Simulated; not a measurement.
**From formation energies to a reaction energy: CdTeS4**

All numbers below come from an electronic-structure code, DFT PBE, scalar-relativistic, plane waves, PAW. All cells share a 420 eV cutoff and Γ-centred k meshes spaced at most about 0.3 Å⁻¹ (about 0.25 or finer for metals, 2π included). No spin polarisation.

Formation energies are uncorrected and refer to the elements' standard structures at the same level.

These are static total energies at zero pressure. Weakly bound directions are ill-defined at this level, which has no dispersion term (CdTeS4 P-6m2). These runs have no spin–orbit coupling, which can matter for Te. The reference forms of S and Te are held partly by dispersion forces, which this level lacks.

A trial structure of CdTeS4 (reached from: NbWSe4 type (P-6m2); relaxed: space group P-6m2 (No. 187), a = 3.977 Å, c = 11.507 Å) has a formation energy of 0.248 eV/atom. It holds S–S pairs (shortest 2.38 Å). At its composition the lowest mixture among the elements and 6 reference phases computed alike (others may be missing) consists of these:

| phase | source | ΔE_f (eV/atom) |
| --- | --- | --- |
| Te (solid) | element | 0.000 |
| S (solid) | element | -0.001 |
| CdS (P6_3mc) | COD | -0.660 |

The lowest database cell of S (-0.001) lies slightly below the reference, hence the non-zero entry.

Task: Write the balanced decomposition and find its energy per atom, per formula unit and per mole of formula units.

Result: Balancing Cd, Te and S gives CdTeS4 → Te + 3 S + CdS. The left side holds 6 atoms, and the products take 1/6 (Te), 3/6 (S) and 2/6 (CdS) of them. The mixture therefore lies at 1/6 × (0.000) + 3/6 × (-0.001) + 2/6 × (-0.660) = -0.221 eV/atom. The reaction energy is -0.221 − (0.248) = -0.469 eV/atom. Times 6 atoms that is -2.814 eV per CdTeS4, and times 96.485 it is -272 kJ per mole of CdTeS4. Decomposition is downhill, so the trial structure is unstable against this mixture.
